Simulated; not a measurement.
Input:

YSi₂Ru₂:
```yaml
crystal:
  lattice:
    - [-2.08935, 2.08935, 4.79547]
    - [2.08935, -2.08935, 4.79547]
    - [2.08935, 2.08935, -4.79547]
  atoms:
    - { symbol: Y, position: [0.00000, 0.00000, 0.00000] }
    - { symbol: Si, position: [0.36822, 0.36822, 0.00000] }
    - { symbol: Si, position: [0.63178, 0.63178, 0.00000] }
    - { symbol: Ru, position: [0.25000, 0.75000, 0.50000] }
    - { symbol: Ru, position: [0.75000, 0.25000, 0.50000] }
```

This is the PBE-relaxed structure.

Task: All from DFT-PBE with PAW potentials, unless another level is named. Predict the electronic character.

Result: metallic (no gap).

Task: And the density of states at the Fermi level?

Result: 0.47 states/eV per atom (mean over ±0.08 eV).

Task: And the formation energy from the elements (no fitted shifts)?

Result: -0.90 eV/atom.

Space group I4/mmm. The first step of the workflow began from a Materials Project structure, measured or hypothetical; the Crystallography Open Database files this formula in space group No. 139, but the cells were not matched. Its standing as an ambient phase is unchecked. The cell was relaxed with PBE under the symmetry of its start; whether a distortion lowers the energy is not shown. The run is not spin-polarised. The references are the lowest solids computed at this level, not always the standard phases. Scalar-relativistic: spin–orbit coupling is off unless named, which matters more the heavier the elements.

Potentials: the later of the program's two PAW sets.
